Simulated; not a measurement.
Input:

LiCl:
Space group Fm-3m (No. 225); a = b = c = 4.9642 Å, α = β = γ = 90.00°

```json
[
 {"atom": "Li", "site": "4a", "symmetry": "m-3m", "x": "0.0000", "y": "0.0000", "z": "0.0000"},
 {"atom": "Cl", "site": "4b", "symmetry": "m-3m", "x": "0.5000", "y": "0.5000", "z": "0.5000"}
]
```
(The calculation used a cell of 2 atoms; values per cell refer to that cell.)

This is the LDA-relaxed structure.

Question: All from LDA in a plane-wave PAW code, unless another level is named. Give the smallest direct gap on the standard path.

Answer: 6.60 eV.

Question: Next, the formation energy from the elements (no fitted shifts)?

Answer: -1.89 eV/atom.

Question: Give the electron effective mass.

Answer: 0.32, 0.32, 1.1 mₑ (principal values).

Question: Predict the band gap.

Answer: 6.48 eV (indirect).

The LDA relaxation kept the symmetry of its start. The references are the lowest solids computed at this level, not always the standard phases (solids in place of the gases).

Potentials: the earlier of the program's two PAW sets. The files were generated under PBE; for other functionals the program regenerates the frozen cores, and for LDA and PBEsol the local potential too.
